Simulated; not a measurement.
GaN:
```xyz
6
Lattice="3.1246 0.0000 0.0000 -1.5623 2.7060 0.0000 0.0000 0.0000 7.3713" Properties=species:S:1:pos:R:3 pbc="T T T"
Ga     1.5623     0.0000     3.6857
Ga    -0.7812     1.3530     1.2286
Ga     0.7812     1.3530     6.1428
N      1.5623     0.0000     0.0000
N     -0.7812     1.3530     4.9142
N      0.7812     1.3530     2.4571
```

Relaxed with r²SCAN.

Task: Give charges and volumes of the independent atoms from Bader basins, r²SCAN in a plane-wave PAW code.

Result: 

```json
[
 {"atom": "Ga1", "Bader charge (e)": "+1.63", "Bader volume (Å³)": "8.7"},
 {"atom": "N4", "Bader charge (e)": "-1.63", "Bader volume (Å³)": "12.1"}
]
```

Space group P6_222. The start of the workflow was typed in or built on a structure type; neither database checked (COD, Materials Project) lists it. It is not the phase usual at ambient conditions (space group No. 186, 216). The cell was relaxed with r²SCAN under the symmetry of its start; its stability against distortions is not shown here.

Potentials: the later of the program's two PAW sets.
